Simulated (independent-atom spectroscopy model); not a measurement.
Simulated for a thin foil from relativistic binary-encounter-Bethe cross sections with tabulated yields, Coster-Kronig feeding and branching; no absorption or detector response. Only a fixed set of main lines is modelled (Kα, Kβ; from Sc Lℓ, Lη, Lα, Lβ1-4,6,15, Lγ1-3; from Gd Mα and Mβ, which are rough), and Siegbahn partners within 80 eV are merged at their weighted mean. Lines under 0.5 % are left out. Conditions: 300 keV beam, spectrum up to 40 keV.

Q: Which composition gives this spectrum?

| energy (keV) | relative intensity |
| --- | --- |
| 0.525 | 100.0 |
| 4.289 | 3.2 |
| 4.633 | 0.82 |
| 4.730 | 0.99 |
| 4.838 | 81.1 |
| 5.228 | 20.6 |
| 5.263 | 36.0 |
| 5.276 | 5.5 |
| 5.363 | 8.3 |
| 5.434 | 0.72 |
| 5.613 | 13.1 |
| 5.722 | 9.1 |
| 5.723 | 1.4 |
| 5.829 | 2.0 |
| 6.054 | 6.0 |
| 6.090 | 3.4 |
| 6.335 | 3.2 |
| 6.604 | 1.5 |
| 6.894 | 0.81 |
| 34.279 | 6.0 |
| 34.720 | 11.0 |
| 36.847 | 1.3 |
| 37.361 | 2.4 |
| 39.170 | 1.1 |
| 39.258 | 2.2 |

In this model the signal per atom, relative to the largest, is 0.511 for the peak at 0.525, 0.985 for the peak at 4.838, 1.00 for the peak at 5.228.

A. Ce₈Nd₂O₁₉
B. Ce₃Nd₂O₉
C. Ce₁₀Nd₃O₁₇
D. Ce₂Nd₂O₇

A: A. Assignments: 0.525 O Kα1,2, 4.289 Ce Lℓ, 4.633 Nd Lℓ, 4.730 Ce Lη, 4.838 Ce Lα1,2, 5.228 Nd Lα1,2, 5.263 Ce Lβ1, 5.276 Ce Lβ4, 5.363 Ce Lβ3, 5.434 Ce Lβ6, 5.613 Ce Lβ2,15, 5.722 Nd Lβ1, 5.723 Nd Lβ4, 5.829 Nd Lβ3, 6.054 Ce Lγ1, 6.090 Nd Lβ2,15, 6.335 Ce Lγ2,3, 6.604 Nd Lγ1, 6.894 Nd Lγ2,3, 34.279 Ce Kα2, 34.720 Ce Kα1, 36.847 Nd Kα2, 37.361 Nd Kα1, 39.170 Ce Kβ3, 39.258 Ce Kβ1. Intensity over signal per atom gives O 100.0/0.511 ≈ 200, Ce 81.1/0.985 ≈ 82, Nd 20.6/1.00 ≈ 21, in the ratio 19 : 8 : 2.
